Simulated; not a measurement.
LaLuO3:
```cif
data_LaLuO3
_chemical_formula_sum 'La1 Lu1 O3'
_space_group_name_H-M_alt 'P 1'
_space_group_IT_number 1
_cell_length_a 4.19302
_cell_length_b 4.19302
_cell_length_c 4.19302
_cell_angle_alpha 90.000
_cell_angle_beta 90.000
_cell_angle_gamma 90.000
loop_
_space_group_symop_operation_xyz
  'x, y, z'
loop_
_atom_site_label
_atom_site_type_symbol
_atom_site_fract_x
_atom_site_fract_y
_atom_site_fract_z
_atom_site_occupancy
La1 La 0.00000 0.00000 0.00000 1
Lu1 Lu 0.50000 0.50000 0.50000 1
O1 O 0.00000 0.50000 0.50000 1
O2 O 0.50000 0.50000 0.00000 1
O3 O 0.50000 0.00000 0.50000 1
```

This is the PBEsol-relaxed structure.

Task: All from plane-wave PAW PBEsol, unless another level is named. Give the Born charges (a third of the trace).

Result: La +4.62, Lu +3.74, O -2.79 e.

Task: Predict the electronic dielectric constant ε∞ (DFPT).

Result: 5.92.

Space group Pm-3m (cubic perovskite). The cell is a constructed one: a structure type filled with these elements; neither database checked (COD, Materials Project) lists it. Its standing as an ambient phase is unchecked. The PBEsol relaxation kept the symmetry of its start. At this level the phase is dynamically unstable (imaginary phonons). Scalar-relativistic: spin–orbit coupling is off unless named, which matters more the heavier the elements.

Potentials: the earlier of the program's two PAW sets. The files were generated under PBE; for other functionals the program regenerates the frozen cores, and for LDA and PBEsol the local potential too.
